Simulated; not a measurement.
## GaGe: what changed settings do

The reference input for the program (plane-wave DFT with PAW):

```yaml
crystal:
  lattice:
    - [0.0, 2.897844, 2.897844]
    - [2.897844, 0.0, 2.897844]
    - [2.897844, 2.897844, 0.0]
  atoms:
    - { symbol: Ga, position: [0.75, 0.75, 0.75] }
    - { symbol: Ge, position: [0.0, 0.0, 0.0] }
basis:
  ecutwfc: 420
kpoints:
  mp_grid: { grid: [4, 4, 4] }
hamiltonian:
  xc: pbe
scf:
  occupations: { method: gaussian, width: 0.1 }
output:
  forces: true
  stress: true
  eigenvalues: true
```

Command:

```bash
dft run input.yaml --threads 1 --pin off --max-ram 1331MiB --backend cpu --events-out ev --progress --plain --runs-dir out
```

The run converges in 7 SCF iterations on 8 irreducible k-points: pressure -0.39 GPa, no gap.

Settings here are deliberately varied, not converged. Each trial's input is given as a difference from the reference's; energies are extrapolated to zero smearing where there is one, and pressure is positive in compression.

Trial 1:

```diff
-basis:
-  ecutwfc: 420
+basis: {}
 hamiltonian:
+  pseudopotentials: { kind: nc }
 scf:
-  occupations: { method: gaussian, width: 0.1 }
+  occupations: { method: fixed }
+  eigensolver: { real_solve: false }
+  max_iter: 72
```

The program refuses the input:

```text
Error: inconsistent input (scf.occupations.method, magnetization): a σ = 0 step fill (method: fixed, or a smearing width below the step floor) cannot realise an odd electron count (27) without a locked total moment — the per-k integer fill puts the same N_el/2 bands in each spin channel …
```

Next try, with these keys changed back:

```diff
 scf:
-  occupations: { method: fixed }
+  occupations: { method: gaussian, width: 0.1 }
```

The run converges in 8 SCF iterations on 8 irreducible k-points: at 1088 eV, the cutoff that these potentials take when none is typed, pressure -0.32 GPa, no gap.

Trial 2:

```diff
 basis:
+  ecutrho_ratio: 2
 kpoints:
-  mp_grid: { grid: [4, 4, 4] }
+  mp_grid: { grid: [2, 2, 2] }
 hamiltonian:
+  hubbard: { sites: [{ species: Ge, l: d, u_eff: 40.0 }] }
+  dispersion: d3bj
 scf:
+  algorithm: all
+  convergence: { dr2_threshold: "1e-12 eV" }
+  max_iter: 89
+accuracy: medium
```

The program refuses the input:

```text
Error: YAML parse error: error: line 20 column 14: unknown variant `all`, expected one of auto, density_mixing, direct_min
```

Next try, with these keys changed back:

```diff
 scf:
-  algorithm: all
```

The run converges in 19 SCF iterations on 3 irreducible k-points: pressure 1.78 GPa, no gap. It warns that the density cutoff lies under the recommended one; that the count of filled bands differs between k-points. Under a U the state reached may not be the lowest.

Trial 3:

```diff
 basis:
-  ecutwfc: 420
+  ecutwfc: "11 Ha"
+  precision: f64
```

The run converges in 7 SCF iterations on 8 irreducible k-points: energy 131 meV per atom above the reference, pressure -0.27 GPa, no gap. It warns that the cutoff lies under the recommended one, 420 eV for these potentials.

Trial 4:

```diff
+magnetization:
+  spin_polarized: true
+  initial_magnetization: 4.0
+  spin_locking: { lock_magnetization: hard }
```

The run converges in 8 SCF iterations on 8 irreducible k-points: energy 3.78 eV per atom above the reference, pressure 20.07 GPa, no gap, cell moment 4.00 μB. It warns that the SCF threshold is loose for the stress.

Trial 5:

```diff
 kpoints:
-  mp_grid: { grid: [4, 4, 4] }
+  mp_grid: { grid: [2, 2, 2], shift: [0.8, 0.8, 0.05] }
```

The run converges in 8 SCF iterations on 6 irreducible k-points: energy 338 meV per atom above the reference, pressure 2.93 GPa, largest force 0.248 eV/Å, no gap. It warns that the mesh lowers the symmetry.

Trial 6:

```diff
 kpoints:
-  mp_grid: { grid: [4, 4, 4] }
+  mp_grid: { grid: [3, 2, 1] }
 hamiltonian:
-  xc: pbe
+  xc: pw92
```

The run converges in 7 SCF iterations on 4 irreducible k-points: pressure -0.19 GPa, largest force 1.041 eV/Å, no gap. It warns that the mesh lowers the symmetry.

Cost: 7 of the runs behind this (inputs of 2 atoms) needed 1.5 to 4.5 s of wall time each (median 2.4 s), on one thread (processor not recorded). Of these: PBE single point (5 runs), 1.9 to 4.5 s each; PBE+D3(BJ)+U single point, 3.5 s. This isn't a like-for-like benchmark. The program was a development build.
